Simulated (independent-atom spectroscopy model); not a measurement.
**X-ray reflectivity of Cu / BaTiO₃ / La / GaAs**

Model calculation of the specular X-ray reflectivity by Parratt recursion with Névot-Croce roughness and Henke factors; no beam divergence or background; θ is the grazing angle of incidence, not 2θ. Photon energy 10000 eV; layers from the top.

```csv
layer,density (g/cm³),thickness (nm),roughness of its top (nm)
Cu,8.28,47.9,0.88
BaTiO₃,5.63,26.9,0.38
La,5.64,12.5,0.87
GaAs,5.32,substrate,0.59
```

(θ (°), log₁₀ R): (0.060, -0.02), (0.070, -0.02), (0.080, -0.03), (0.090, -0.03), (0.100, -0.04), (0.110, -0.04), (0.120, -0.04), (0.130, -0.05), (0.140, -0.05), (0.150, -0.06), (0.160, -0.06), (0.170, -0.07), (0.180, -0.08), (0.190, -0.08), (0.200, -0.09), (0.210, -0.10), (0.220, -0.11), (0.230, -0.12), (0.240, -0.13), (0.250, -0.14), (0.260, -0.16), (0.270, -0.18), (0.280, -0.20), (0.290, -0.24), (0.300, -0.30), (0.310, -0.39), (0.320, -0.51), (0.330, -0.64), (0.340, -0.79), (0.350, -0.91), (0.360, -0.98), (0.370, -1.08), (0.380, -1.24), (0.390, -1.31), (0.400, -1.33), (0.410, -1.39), (0.420, -1.51), (0.430, -1.65), (0.440, -1.71), (0.450, -1.66)

The reflectivity stays below one half from 0.31° on. Away from its ends the grid shows 1 minimum deeper than 0.02 in log₁₀ R, and log₁₀ R is -1.7 at 0.45°.
